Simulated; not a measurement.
FeCo (CsCl type)

```xyz
2
Lattice="2.8387 0.0000 0.0000 0.0000 2.8387 0.0000 0.0000 0.0000 2.8387" Properties=species:S:1:pos:R:3 pbc="T T T"
Fe     0.0000     0.0000     0.0000
Co     1.4193     1.4193     1.4193
```

The slice is a {110} plane (indices of the conventional cell) through the point (0.500, 0.500, 0.500) (fractional), spanned by u = [100] and v = [011] in vectors of this cell: u (2.84 Å) and v (4.01 Å, at 90° to u). It covers one period; positions are fractions (u, v).

Calculation: r2SCAN (plane waves to 500 eV, PAW, scalar-relativistic). k mesh 16×16×16. Inside the PAW spheres the values are not all-electron values, and peaks at nuclei hang on which shells count as valence. FeCo was relaxed with its symmetry unable to fall. Relaxed FeCo ends ferromagnetic. Other magnetic orders were not checked, so this need not be the ground state.

Three fields on this plane, each scaled to ten steps between its own extremes (0 low, 9 high; the total valence density on a logarithmic scale, the potential cut 8 eV below its top; x marks points blanked near nuclei; v = 0 in the bottom row):

Map A
```
|xxxxxx820028xxxxx|
|xxxxxx510015xxxxx|
|xxxxxx200002xxxxx|
|xxxxx31111113xxxx|
|xxxx2223333222xxx|
|44323468998643234|
|111259xxxxxx95211|
|01259xxxxxxxx9521|
|1138xxxxxxxxxx831|
|125xxxxxxxxxxxx52|
|237xxxxxxxxxxxx73|
|238xxxxxxxxxxxx83|
|237xxxxxxxxxxxx73|
|125xxxxxxxxxxxx52|
|1138xxxxxxxxxx831|
|01259xxxxxxxx9521|
|111259xxxxxx95211|
|44323468998643234|
|xxxx2223333222xxx|
|xxxxx31111113xxxx|
|xxxxxx200002xxxxx|
|xxxxxx510015xxxxx|
|xxxxxx820028xxxxx|
|xxxxxx920029xxxxx|
```

Map B
```
|xxxxxx279972xxxxx|
|xxxxxx489984xxxxx|
|xxxxxx589985xxxxx|
|xxxxx36888863xxxx|
|xxxx3566666653xxx|
|12344431001344432|
|776530xxxxxx03567|
|98740xxxxxxxx0478|
|9962xxxxxxxxxx269|
|985xxxxxxxxxxxx58|
|984xxxxxxxxxxxx48|
|974xxxxxxxxxxxx47|
|984xxxxxxxxxxxx48|
|985xxxxxxxxxxxx58|
|9962xxxxxxxxxx269|
|98740xxxxxxxx0478|
|776530xxxxxx03567|
|12344431001344432|
|xxxx3566666653xxx|
|xxxxx36888863xxxx|
|xxxxxx589985xxxxx|
|xxxxxx489984xxxxx|
|xxxxxx279972xxxxx|
|xxxxxx179971xxxxx|
```

Map C
```
|xxxxxx720027xxxxx|
|xxxxxx620026xxxxx|
|xxxxxx521125xxxxx|
|xxxxx84222248xxxx|
|xxxx9644334469xxx|
|99876678998766789|
|444569xxxxxx96544|
|12359xxxxxxxx9532|
|0127xxxxxxxxxx721|
|013xxxxxxxxxxxx31|
|004xxxxxxxxxxxx40|
|004xxxxxxxxxxxx40|
|004xxxxxxxxxxxx40|
|013xxxxxxxxxxxx31|
|0127xxxxxxxxxx721|
|12359xxxxxxxx9532|
|444569xxxxxx96544|
|99876678998766789|
|xxxx9644334469xxx|
|xxxxx84222248xxxx|
|xxxxxx521125xxxxx|
|xxxxxx620026xxxxx|
|xxxxxx720027xxxxx|
|xxxxxx720027xxxxx|
```

**Question.** Assign the maps to these fields: valence electron density; spin density, up minus down; electrostatic potential energy of an electron, from the cell's mean.

**Answer.** A is the spin density, up minus down; B is the electrostatic potential energy of an electron, from the cell's mean; C is the valence electron density.
